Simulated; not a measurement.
## Notes on LaGa2

```yaml
crystal:
  lattice:
    - [4.31636, 0.00000, 0.00000]
    - [-2.15818, 3.73808, 0.00000]
    - [0.00000, 0.00000, 4.26336]
  atoms:
    - { symbol: La, position: [0.00000, 0.00000, 0.00000] }
    - { symbol: Ga, position: [0.33330, 0.66670, 0.50000] }
    - { symbol: Ga, position: [0.66660, 0.33330, 0.50000] }
```

Method: r2SCAN, no spin polarisation; PAW, plane waves to 500 eV, 9×9×8 Γ-centred mesh, fermi-dirac occupations (width 0.0878 eV), atoms fixed.

Question: What is the formation energy?

Answer: -0.80 eV an atom against the elements' usual phases (free molecules for gases, crystals otherwise, with no correction for O₂ or N₂), so it is bound against them; other compounds may still compete. Relaxing would lower it.

Question: Give the Bader charges.

Answer: Bader charges in e: La +1.43, Ga -0.72. In the mean La gives up most and Ga takes most.

Question: What do density and ELF say about some of the short contacts?

Answer: Ga–Ga at 2.49 Å: least valence density 0.37 e/Å³ and ELF 0.55 there. La–Ga at 3.28 Å: least valence density 0.14 e/Å³ and ELF 0.14 there. These are pseudo-fields; inside the PAW spheres they differ from the all-electron ones.

Question: Is there a gap?

Answer: It is a metal, with about 1.5 states/eV a cell as the mean within 0.25 eV of the Fermi level, mostly La d (61 %) and Ga p (30 %).

Question: What does the stress say?

Answer: The pressure is 2.6 GPa (compression positive), so with the atoms held at these fractions the cell would first expand. The principal stresses 1.0, 1.0, 5.8 GPa differ, so its shape would change too.

Origin: a known structure type with other elements, at an estimated volume, so it need not be a known compound. Caveats: f levels without a U or exact exchange are poorly placed.

Cost: the run behind this (3 atoms in its input) needed 22 s (wall time) on one thread (processor not recorded). The program was a development build.
